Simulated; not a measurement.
Problem. SiS₂ in space group Ibam (No. 72; S on 8j, Si on 4a) is relaxed with DFT-PBE+D3(BJ) with PAW potentials. What lattice parameters of the conventional cell result?

Solution. a = 5.413 Å, b = 9.551 Å, c = 5.527 Å.

Problem. Give the free coordinates with the occupied sites.

Solution. In one choice of origin and axes:

```json
[
 {"atom": "S", "site": "8j", "symmetry": "..m", "x": "0.2168", "y": "0.1194", "z": "0.0000"},
 {"atom": "Si", "site": "4a", "symmetry": "222", "x": "0.0000", "y": "0.0000", "z": "0.2500"}
]
```

Problem. Is it a metal or does it have a gap at this level?

Solution. A gap of 2.61 eV, indirect.

The PBE+D3(BJ) relaxation kept the symmetry of its start.

Potentials: the later of the program's two PAW sets.
